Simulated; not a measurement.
Consider the following.

Ru2C:
```xyz
3
Lattice="2.7700 0.0000 0.0000 -1.3850 2.3989 0.0000 0.0000 0.0000 4.9650" Properties=species:S:1:pos:R:3 pbc="T T T"
C      0.0000     0.0000     0.0000
Ru     0.0000     1.5993     1.3222
Ru     1.3850     0.7996     3.6428
```

This is the PBEsol-relaxed structure. Cartesian axes are those of the cell as given.

Problem. All from plane-wave PAW PBEsol, unless another level is named. Predict the Young's modulus.

Solution. 169 GPa.

Problem. Give the elastic constants (relaxed ions, GPa).

Solution. C11 = 392, C12 = 241, C13 = 237, C14 = 37.0, C33 = 557, C44 = 48.8.

Problem. And the highest zone-centre frequency?

Solution. 674 cm⁻¹.

Space group P-3m1. A made-up cell: these elements were put on the sites of a structure type; neither database checked (COD, Materials Project) lists it. Whether it is the stable phase at ambient conditions was not checked. The PBEsol relaxation kept the symmetry of its start; of distortions, only those at the zone centre were tested. No spin polarisation was allowed. As this level gives no gap, shear constants depend on the k-mesh and smearing (Fermi–Dirac, 0.1 eV here). As this level gives no gap, phonon frequencies hold no LO–TO term and depend on the k-mesh and smearing (Fermi–Dirac, 0.1 eV here). On the denser mesh and wider smearing of the elastic run this cell carries a stress of 0.7 GPa.

Potentials: the earlier of the program's two PAW sets. The files were generated under PBE; for other functionals the program regenerates the frozen cores, and for LDA and PBEsol the local potential too.
